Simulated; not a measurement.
Q: As (diamond, space group No. 227) is relaxed with PBEsol (plane waves, PAW). What lattice parameters of the conventional cell result?

A: a = 6.002 Å.

Q: Is it a metal or does it have a gap at this level?

A: No gap at this level.

Space group Fd-3m (diamond). The start of the workflow was typed in or built on a structure type; neither database checked (COD, Materials Project) lists it. It is not the phase usual at ambient conditions (space group No. 166). Symmetry was held in the PBEsol relaxation. At this level the phase is mechanically unstable. Scalar-relativistic: spin–orbit coupling is off unless named, which matters more the heavier the elements.

Potentials: the earlier of the program's two PAW sets. The files were generated under PBE; for other functionals the program regenerates the frozen cores, and for LDA and PBEsol the local potential too.
